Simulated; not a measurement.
**Fr (hcp)**

Level of theory: DFT, r²SCAN, scalar-relativistic, no spin polarisation; plane waves to 600 eV with PAW datasets, 8×8×6 k-mesh, Gaussian smearing of 0.05 eV. The datasets are the program's generated set soft_2.

```cif
data_structure
_symmetry_space_group_name_H-M 'P 1'
_symmetry_Int_Tables_number 1
_cell_length_a 5.9247
_cell_length_b 5.9247
_cell_length_c 9.6771
_cell_angle_alpha 90.000
_cell_angle_beta 90.000
_cell_angle_gamma 120.000
_cell_volume 294.18
loop_
_atom_site_label
_atom_site_type_symbol
_atom_site_fract_x
_atom_site_fract_y
_atom_site_fract_z
_atom_site_occupancy
Fr1 Fr 0.33333 0.66667 0.75000 1
Fr2 Fr 0.66667 0.33333 0.25000 1
```

At this volume the pressure is -0.24 GPa; it isn't quite the equilibrium of this level of theory.

Path: Γ–M–K–Γ–A–L–H–A | L–M | H–K, with Γ = (0.000, 0.000, 0.000), M = (0.500, 0.000, 0.000), K = (0.333, 0.333, 0.000), A = (0.000, 0.000, 0.500), L = (0.500, 0.000, 0.500), H = (0.333, 0.333, 0.500) in reciprocal vectors of the calculation's cell.

Levels between -6 and 4 eV from the Fermi level at the path's named points:
| point | below E_F (eV) | above E_F (eV) |
| --- | --- | --- |
| Γ | -1.67 | 0.01 0.73 2.72 2.72 2.76 3.05 3.05 3.45 3.45 |
| M | -0.01 | 0.34 0.97 1.16 1.75 2.14 2.65 3.45 3.65 3.86 |
| K |  | 0.62 0.62 0.72 1.16 1.85 1.85 2.31 2.71 2.71 |
| A | -1.08 -1.08 | 1.82 1.82 2.74 2.74 2.74 2.74 |
| L |  | 0.24 0.24 0.91 0.91 1.92 1.92 3.07 3.07 3.60 3.60 |
| H |  | 0.90 0.90 0.92 0.92 1.14 1.14 3.00 3.00 3.46 3.46 |

Problem. By these bands, is it a metal or an insulator, and if it has a gap, where are the band edges on this path?

Solution. A metal: bands cross the Fermi level.

Spin–orbit coupling, which matters for such heavy elements, is left out.

The r2SCAN single point behind this (2 atoms in its input) took 4.1 min (wall time) on 2 threads (processor not recorded). Command: `dft run input.yaml --threads 2 --pin off --max-ram 2662MiB --backend cpu --events-out ev --progress --plain --runs-dir out`. The program was a development build.
